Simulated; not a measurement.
SnO₂ (rutile, P4_2/mnm) under volume change, the unnamed program at the LDA level (PAW), shape and atoms relaxed at each volume.

| V (Å³/atom) | E − E(relaxed) (meV/atom) | P (GPa) | gap on the k-mesh (eV) |
|---|---|---|---|
| 10.775 | 73.7 | 24.32 | 2.30 |
| 11.130 | ? | ? | ? |
| 11.486 | 7.2 | 6.71 | 1.52 |
| 11.841 | 0.0 | 0.00 | 1.18 |
| 12.196 | ? | ? | ? |
| 12.551 | 23.9 | -10.11 | 0.61 |
| 12.906 | 50.5 | -13.77 | 0.38 |

Problem. Complete the blanks.

Solution. 
- 12.196, E − E(relaxed) (meV/atom): 6.4
- 12.196, P (GPa): -5.56
- 12.196, gap on the k-mesh (eV): 0.88
- 11.130, E − E(relaxed) (meV/atom): 30.7
- 11.130, P (GPa): 14.75
- 11.130, gap on the k-mesh (eV): 1.90

Problem. What does a third-order Birch–Murnaghan fit give for V₀, B₀ and B′?

Solution. V₀ = 11.84 Å³/atom, B₀ = 201 GPa, B′ = 5.3.

Problem. How does the gap respond to pressure near equilibrium?

Solution. dE_g/d ln V ≈ -10.6 eV, so dE_g/dP = −(dE_g/d ln V)/B₀ ≈ 52 meV/GPa (for the gap sampled on this mesh).

The LDA relaxation kept the symmetry of its start. Spin–orbit coupling is left out wherever it is not named.

Potentials: the earlier of the program's two PAW sets. The files were generated under PBE; for other functionals the program regenerates the frozen cores, and for LDA and PBEsol the local potential too.
